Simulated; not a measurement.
SiSe₂:
```cif
data_Se8Si4
_chemical_formula_sum 'Se8 Si4'
_space_group_name_H-M_alt 'Ibam'
_space_group_IT_number 72
_space_group_name_Hall '-I 2 2c'
_cell_length_a 5.98732
_cell_length_b 9.74576
_cell_length_c 5.84774
_cell_angle_alpha 90.000
_cell_angle_beta 90.000
_cell_angle_gamma 90.000
loop_
_space_group_symop_operation_xyz
  'x, y, z'
  '-x, -y, -z'
  '-x, -y, z'
  'x, y, -z'
  'x, -y, -z+1/2'
  '-x, y, z+1/2'
  '-x, y, -z+1/2'
  'x, -y, z+1/2'
  'x+1/2, y+1/2, z+1/2'
  '-x+1/2, -y+1/2, -z+1/2'
  '-x+1/2, -y+1/2, z+1/2'
  'x+1/2, y+1/2, -z+1/2'
  'x+1/2, -y+1/2, -z'
  '-x+1/2, y+1/2, z'
  '-x+1/2, y+1/2, -z'
  'x+1/2, -y+1/2, z'
loop_
_atom_site_label
_atom_site_type_symbol
_atom_site_symmetry_multiplicity
_atom_site_Wyckoff_symbol
_atom_site_fract_x
_atom_site_fract_y
_atom_site_fract_z
_atom_site_occupancy
Se1 Se 8 j 0.21337 0.12292 0.00000 1
Si1 Si 4 a 0.00000 0.00000 0.25000 1
```
(The calculation used a cell of 6 atoms; values per cell refer to that cell.)

Relaxed with r²SCAN+D4.

Decompose the optical modes at the zone centre into irreducible representations, and say which are infrared and Raman allowed.

Point group mmm: Γ_opt = 2Ag + Au + 3B1g + B1u + 2B2g + 2B2u + 2B3g + 2B3u. Infrared: B1u, B2u, B3u. Raman: Ag, B1g, B2g, B3g.

Assign frequencies (DFPT, plane-wave PAW r²SCAN+D4; without the LO–TO term).

B1g 49, Ag 83, B3u 107, B3g 115, B2u 116, B2g 120, B1g 203, Au 207, Ag 245, B2g 342, B3g 351, B1u 378, B2u 453, B3u 464, B1g 507 cm⁻¹.

Subscripts of B labels follow the axes of the standard setting.

The r²SCAN+D4 relaxation kept the symmetry of its start; of distortions, only those at the zone centre were tested.

Potentials: the later of the program's two PAW sets.
